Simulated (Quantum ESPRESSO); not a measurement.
Quadrupole interaction in GaN (changed cell)

```xyz
2
Lattice="0.0000 2.2084 2.2760 2.2760 0.0000 2.2760 2.2760 2.2084 0.0000" Properties=species:S:1:pos:R:3 pbc="T T T"
Ga     0.0000     0.0000     0.0000
N      3.4141     3.3126     3.4141
```
The cell was made here from a computed Materials Project entry: strained by -2 % along the cube axis and by +1 % across it, atoms relaxed (PBE without dispersion, pw.x of a modified build of Quantum ESPRESSO, symmetry kept). The parent is GaN in F-43m. Stability against distortions was not tested.

Convention: |Vzz| is the largest principal value, η_Q = (Vxx − Vyy)/Vzz, |C_Q| = |eQVzz/h|. Cores are frozen. Against all-electron runs on small test molecules, this scheme's |Vzz| missed by −8 % on Ga, under 1 % on N.

Quadrupole moments taken as inputs (sizes, barn, from the tables of PySCF and pymatgen): ⁶⁹Ga 0.171, ¹⁴N 0.0204.

Problem. What do the calculations give at each independent site (field gradients by PBE PAW (JTH datasets; density from pw.x of Quantum ESPRESSO, gradients reconstructed from it by a script), 25 Ha, k-mesh 9×9×9 through Γ)?

Solution. 
| site | site symmetry | Vzz (a.u.) | η_Q | ∣C_Q∣ (MHz) |
|---|---|---|---|---|
| Ga (atom 1) | -4m2 | 0.087 | 0.00 | 3.49 (⁶⁹Ga) |
| N (atom 2) | -4m2 | -0.036 | 0.00 | 0.17 (¹⁴N) |
